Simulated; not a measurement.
Input:

GaAs:
```cif
data_AsGa
_chemical_formula_sum 'Ga1 As1'
_space_group_name_H-M_alt 'Pm-3m'
_space_group_IT_number 221
_space_group_name_Hall '-P 4 2 3'
_cell_length_a 3.31246
_cell_length_b 3.31246
_cell_length_c 3.31246
_cell_angle_alpha 90.000
_cell_angle_beta 90.000
_cell_angle_gamma 90.000
loop_
_atom_site_label
_atom_site_type_symbol
_atom_site_symmetry_multiplicity
_atom_site_Wyckoff_symbol
_atom_site_fract_x
_atom_site_fract_y
_atom_site_fract_z
_atom_site_occupancy
Ga1 Ga 1 a 0.00000 0.00000 0.00000 1
As1 As 1 b 0.50000 0.50000 0.50000 1
```

This is the PBEsol-relaxed structure.

Problem. All from DFT-PBEsol with PAW potentials, unless another level is named. Estimate the electronic character.

Solution. metallic (no gap).

Problem. Next, the density of states at the Fermi level?

Solution. 0.51 states/eV per atom (mean over ±0.08 eV).

Problem. Give the formation energy from the elements (no fitted shifts).

Solution. 0.16 eV/atom.

Problem. Next, the gap with spin–orbit coupling?

Solution. none (metallic).

The cell is a constructed one: a structure type filled with these elements; neither database checked (COD, Materials Project) lists it. It is not the phase usual at ambient conditions (space group No. 216). Symmetry was held in the PBEsol relaxation. At this level the phase is mechanically unstable. The references are the lowest solids computed at this level, not always the standard phases. Spin–orbit coupling is left out wherever it is not named.

Potentials: the earlier of the program's two PAW sets. The files were generated under PBE; for other functionals the program regenerates the frozen cores, and for LDA and PBEsol the local potential too.
